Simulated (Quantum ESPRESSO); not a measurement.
```
CELL_PARAMETERS angstrom
      3.34809     0.00000     0.00000
      0.00000     3.34809     0.00000
      0.00000     0.00000     3.23995
ATOMIC_POSITIONS crystal
  H  0.33659 0.33659 0.31357
  H  0.16341 0.83659 0.81357
  H  0.66341 0.66341 0.31357
  H  0.83659 0.16341 0.81357
  O  0.00000 0.00000 0.00882
  O  0.50000 0.50000 0.50882
```
The cell was made here from a computed Materials Project entry: H1 and its equivalents moved by 0.04 Å along (0.16, 0.16, -0.97), space group kept. The parent is H2O in P4₂nm; whether this form has been observed was not checked. Stability against distortions was not tested.

A lattice sum over point charges, one formal value an element (H +1, O -2), with no Sternheimer factor, costs far less than a self-consistent run. Taken along the main axis of each site's self-consistent tensor, it gives:

```json
[
 {"site": "H (atoms 1, 2, 3, 4)", "V along that axis, point charges (a.u.)": "-0.605"},
 {"site": "O (atoms 5, 6)", "V along that axis, point charges (a.u.)": "-0.259"}
]
```

**Question.** How do the values of a PBE PAW density (pw.x of a modified build of Quantum ESPRESSO, JTH datasets) with the all-electron reconstruction of Petrilli and co-workers compare?

**Answer.** 
```json
[
 {"site": "H", "Vzz, PAW (a.u.)": "0.310", "PAW over point charges": "-0.5"},
 {"site": "O", "Vzz, PAW (a.u.)": "-1.312", "PAW over point charges": "5.1"}
]
```
Along that axis the sign differs on H.  Cores are frozen. Against all-electron runs on small test molecules, this scheme's |Vzz| missed by −3 to +1 % on H, −2 to +6 % on O.
